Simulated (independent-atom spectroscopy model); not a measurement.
## Photoelectron survey of TiN

Material: TiN, density 5.22 g/cm³ (nominal value). Simulated without chemical shifts from Dirac-Slater cross sections, dipole angular factors and TPP-2M paths; analyser transmission is flat. The TPP-2M gap parameter is set to 0, which shortens the paths if the solid is an insulator. At this photon energy non-dipole terms are ignored and TPP-2M is extrapolated. Listed are full shells bound by more than 14 eV, with kinetic energy above 150 eV and area above 1 % of the strongest (a doublet is listed only if both partners pass the cuts on binding and kinetic energy, and then whole if its stronger partner passes 1 %); Auger lines and the 2s levels of N, O and F are left out, and shallow levels are bands in real solids.

Conditions: photon energy 5414.7 eV, 45° between source and analyser.

```
binding energy (eV)  assignment  relative intensity
               32.6       Ti 3p                 4.5
               58.7       Ti 3s                 6.2
              401.6        N 1s                 8.6
              453.8    Ti 2p3/2                22.8
              460.2    Ti 2p1/2                12.0
              560.9       Ti 2s                41.9
             4966.0       Ti 1s               100.0
```

Q: How do the shares of the listed intensity compare with the atomic fractions?

A: Ti: 95.6 % of the intensity, 50.0 % of the atoms; N: 4.4 % of the intensity, 50.0 % of the atoms. Subshell cross sections and mean free paths differ from peak to peak.
